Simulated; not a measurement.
MgAl₃N₃O:
```
MgAl3N3O
1.0
    5.04493     0.00000     0.00000
    0.00000     3.15421     0.00000
   -0.01139     0.00000     5.49595
Mg Al O N
1 3 1 3
Direct
  0.48981   0.00000   0.33417
  0.01478   0.50000   0.15421
  0.48664   0.50000   0.83566
  0.00731   0.00000   0.67788
  0.90525   0.00000   0.33432
  0.37084   0.50000   0.15113
  0.87237   0.50000   0.83096
  0.37301   0.00000   0.68167
```

Relaxed with PBEsol.

### Question
Decompose the optical modes at the zone centre into irreducible representations, and say which are infrared and Raman allowed.

### Answer
Point group m: Γ_opt = 14A' + 7A''. Infrared: A', A''. Raman: A', A''.

### Question
Assign frequencies (DFPT, plane-wave PAW PBEsol; without the LO–TO term).

### Answer
A'' 192, A' 210, A'' 211, A' 272, A'' 309, A' 348, A'' 407, A' 427, A' 444, A' 469, A' 500, A' 527, A'' 618, A' 621, A' 631, A'' 638, A' 671, A'' 676, A' 707, A' 738, A' 786 cm⁻¹.

Space group Pm. The start of the workflow was typed in or built on a structure type; neither database checked (COD, Materials Project) lists it. Whether it is the stable phase at ambient conditions was not checked. The cell was relaxed with PBEsol under the symmetry of its start; whether a distortion lowers the energy is not shown.

Potentials: the earlier of the program's two PAW sets. The files were generated under PBE; for other functionals the program regenerates the frozen cores, and for LDA and PBEsol the local potential too.
